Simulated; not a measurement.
MgTe:
Space group P6₃mc (No. 186); a = b = 4.577 Å, c = 7.456 Å, α = β = 90.00°, γ = 120.00°

| atom | site | symmetry | x | y | z |
|---|---|---|---|---|---|
| Mg | 2b | 3m. | 0.6667 | 0.3333 | 0.0007 |
| Te | 2b | 3m. | 0.3333 | 0.6667 | 0.1245 |

Relaxed with the unnamed program at the r²SCAN level (PAW). Indices refer to the conventional cell of P6_3mc, a = b = 4.577 Å, c = 7.456 Å, α = β = 90.00°, γ = 120.00°.

**Question.** Simulate the powder diffraction pattern (neutron, λ = 1.5401 Å; lines above 1 %) up to 2θ = 90°.

**Answer.** Simulated powder pattern, neutron, λ = 1.5401 Å (kinematic, ideal powder, no thermal factors, coherent scattering alone; the 30 strongest lines at most, above 1 %, up to 2θ = 90°):

```json
[
 {"2θ (°)": "22.41", "d (Å)": "3.963", "I/Imax (%)": "66", "hkl": "(1 0 -1 0)"},
 {"2θ (°)": "23.84", "d (Å)": "3.728", "I/Imax (%)": "40", "hkl": "(0002)"},
 {"2θ (°)": "25.42", "d (Å)": "3.500", "I/Imax (%)": "45", "hkl": "(1 0 -1 1)"},
 {"2θ (°)": "32.95", "d (Å)": "2.716", "I/Imax (%)": "32", "hkl": "(1 0 -1 2)"},
 {"2θ (°)": "39.33", "d (Å)": "2.288", "I/Imax (%)": "92", "hkl": "(1 1 -2 0)"},
 {"2θ (°)": "42.90", "d (Å)": "2.106", "I/Imax (%)": "100", "hkl": "(1 0 -1 3)"},
 {"2θ (°)": "45.73", "d (Å)": "1.982", "I/Imax (%)": "18", "hkl": "(2 0 -2 0)"},
 {"2θ (°)": "46.51", "d (Å)": "1.950", "I/Imax (%)": "70", "hkl": "(1 1 -2 2)"},
 {"2θ (°)": "47.41", "d (Å)": "1.915", "I/Imax (%)": "14", "hkl": "(2 0 -2 1)"},
 {"2θ (°)": "52.22", "d (Å)": "1.750", "I/Imax (%)": "14", "hkl": "(2 0 -2 2)"},
 {"2θ (°)": "59.60", "d (Å)": "1.549", "I/Imax (%)": "58", "hkl": "(2 0 -2 3)"},
 {"2θ (°)": "61.87", "d (Å)": "1.498", "I/Imax (%)": "22", "hkl": "(2 1 -3 0)"},
 {"2θ (°)": "63.24", "d (Å)": "1.469", "I/Imax (%)": "18", "hkl": "(2 1 -3 1)"},
 {"2θ (°)": "66.97", "d (Å)": "1.396", "I/Imax (%)": "50", "hkl": "(1 0 -1 5)"},
 {"2θ (°)": "67.28", "d (Å)": "1.390", "I/Imax (%)": "20", "hkl": "(2 1 -3 2)"},
 {"2θ (°)": "71.30", "d (Å)": "1.321", "I/Imax (%)": "36", "hkl": "(3 0 -3 0)"},
 {"2θ (°)": "73.77", "d (Å)": "1.283", "I/Imax (%)": "86", "hkl": "(2 1 -3 3)"},
 {"2θ (°)": "76.40", "d (Å)": "1.245", "I/Imax (%)": "33", "hkl": "(3 0 -3 2)"},
 {"2θ (°)": "76.58", "d (Å)": "1.243", "I/Imax (%)": "5.2", "hkl": "(0006)"},
 {"2θ (°)": "80.52", "d (Å)": "1.192", "I/Imax (%)": "40", "hkl": "(2 0 -2 5)"},
 {"2θ (°)": "81.00", "d (Å)": "1.186", "I/Imax (%)": "7.3", "hkl": "(1 0 -1 6)"},
 {"2θ (°)": "84.60", "d (Å)": "1.144", "I/Imax (%)": "29", "hkl": "(2 2 -4 0)"},
 {"2θ (°)": "88.94", "d (Å)": "1.099", "I/Imax (%)": "14", "hkl": "(3 1 -4 0)"},
 {"2θ (°)": "89.50", "d (Å)": "1.094", "I/Imax (%)": "28", "hkl": "(2 2 -4 2)"},
 {"2θ (°)": "89.68", "d (Å)": "1.092", "I/Imax (%)": "27", "hkl": "(1 1 -2 6)"}
]
```

The r²SCAN relaxation kept the symmetry of its start; of distortions, only those at the zone centre were tested. Scalar-relativistic: spin–orbit coupling is off unless named, which matters more the heavier the elements.

Potentials: the later of the program's two PAW sets.
